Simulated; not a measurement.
Crystals of one structure type (rock salt) and one family of elements, relaxed and computed with plane-wave PAW PBEsol.

```json
[
 {"crystal": "LuN", "V (Å³/atom)": "12.99", "B₀ by P(V) fit (GPa)": "184"},
 {"crystal": "LuSb", "V (Å³/atom)": "26.96", "B₀ by P(V) fit (GPa)": "67.8"},
 {"crystal": "LaAs", "V (Å³/atom)": "28.52", "B₀ by P(V) fit (GPa)": "70.9"},
 {"crystal": "YSb", "V (Å³/atom)": "28.61", "B₀ by P(V) fit (GPa)": "?"},
 {"crystal": "LuBi", "V (Å³/atom)": "28.84", "B₀ by P(V) fit (GPa)": "61.1"},
 {"crystal": "LaSb", "V (Å³/atom)": "33.58", "B₀ by P(V) fit (GPa)": "57.1"},
 {"crystal": "LaBi", "V (Å³/atom)": "35.24", "B₀ by P(V) fit (GPa)": "52.6"}
]
```

**Question.** Fit a straight line to ln B₀ against ln V and predict the withheld value.

**Answer.** Least squares on the 6 shown rows: ln B₀ = -1.26 × ln V + (8.428), with a scatter of 5 %. For YSb this gives 66.8. The run itself gave 65.6, within the scatter.

Standing as an ambient phase not checked: LuN, rock salt; LuSb, rock salt; LaAs, rock salt; YSb, rock salt; LuBi, rock salt; LaSb, rock salt; LaBi, rock salt. All cells were relaxed under the symmetry of their starts (and spin orders); stability against distortions was not tested throughout. Rows with no word on spin ran without spin polarisation. Scalar-relativistic: spin–orbit coupling is off unless named, which matters more the heavier the elements.

Potentials: the later of the program's two PAW sets.
